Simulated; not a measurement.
Relaxed-ion elastic tensor of CdIn₂S₄ (spinel, Fd-3m) in GPa (Voigt order), PBEsol in a plane-wave PAW code; density 4.89 g/cm³, 22.80 Å³ per atom.

|  | 1 | 2 | 3 | 4 | 5 | 6 |
|---|---|---|---|---|---|---|
| 1 | 88.4 | 64.5 | 64.5 | 0.0 | 0.0 | 0.0 |
| 2 | 64.5 | 88.4 | 64.5 | 0.0 | 0.0 | 0.0 |
| 3 | 64.5 | 64.5 | 88.4 | 0.0 | 0.0 | 0.0 |
| 4 | 0.0 | 0.0 | 0.0 | 36.3 | 0.0 | 0.0 |
| 5 | 0.0 | 0.0 | 0.0 | 0.0 | 36.3 | 0.0 |
| 6 | 0.0 | 0.0 | 0.0 | 0.0 | 0.0 | 36.3 |

Task: Is the crystal mechanically stable?

Result: Yes: the smallest eigenvalue of C is 24.0 GPa.

Task: Work out the Voigt, Reuss and Hill averages.

Result: K_V = 72.5, K_R = 72.5, K_H = 72.5; G_V = 26.6, G_R = 20.1, G_H = 23.3 GPa.

Task: Give Young's modulus, Poisson's ratio, Pugh's ratio and the universal anisotropy index.

Result: E = 9KG/(3K + G) = 63.2 GPa; ν = 0.35; K/G = 3.11 (ductile by the Pugh limit of 1.75); A_U = 5G_V/G_R + K_V/K_R − 6 = 1.63.

Task: Estimate the sound speeds and the Debye temperature.

Result: v_l = √((K + 4G/3)/ρ) = 4600 m/s, v_t = √(G/ρ) = 2180 m/s, mean 2460 m/s; Θ = (h/k)(3n/4πV)^(1/3) v_m = 258 K.

Task: Give the Zener ratio and Young's modulus along [100], [110] and [111].

Result: A = 2C44/(C11 − C12) = 3.03; 1/E = S11 − 2(S11 − S12 − S44/2)Γ with Γ = 0, 1/4, 1/3 gives 34.1, 65.1, 93.4 GPa.

Symmetry was held in the PBEsol relaxation.

Potentials: the later of the program's two PAW sets.
